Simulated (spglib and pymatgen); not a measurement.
Film: TaN, P-62m (No. 189), a = b = 5.2085 Å, c = 2.9148 Å, α = β = 90.00°, γ = 120.00°.

Substrate: InP, F-43m (No. 216), a = b = c = 5.9039 Å, α = β = γ = 90.00°; face (111).

**Question.** How well do low-index faces of TaN match InP (111)? Give a small common cell within about 3 % in length and 1 % in angle.

**Answer.** One answer among several that fit: lattice matching after Zur and McGill, cells up to 250 Å², about 3 % in length and 1 % in angle, strain as put on the film; geometry alone, chemistry at the interface ignored.

```tsv
film face	film meshes	substrate meshes	area (Å²)	side 1 (Å)	side 2 (Å)	angle (°)	strain 1 (%)	strain 2 (%)
(001)	none	–	–	–	–	–	–	–
(100)	none	–	–	–	–	–	–	–
(110)	8	14	211.3	14.46	15.05	76.1	-1.9	+2.1
(101)	8	15	226.4	15.05	15.05	87.8	+0.6	+0.6
```

InP: Coordinates from mp-20351 of the Materials Project (computed, not measured).

Structure: Materials Project mp-1279, relaxed with DFT. (spglib and pymatgen; tolerance 0.01 Å.)
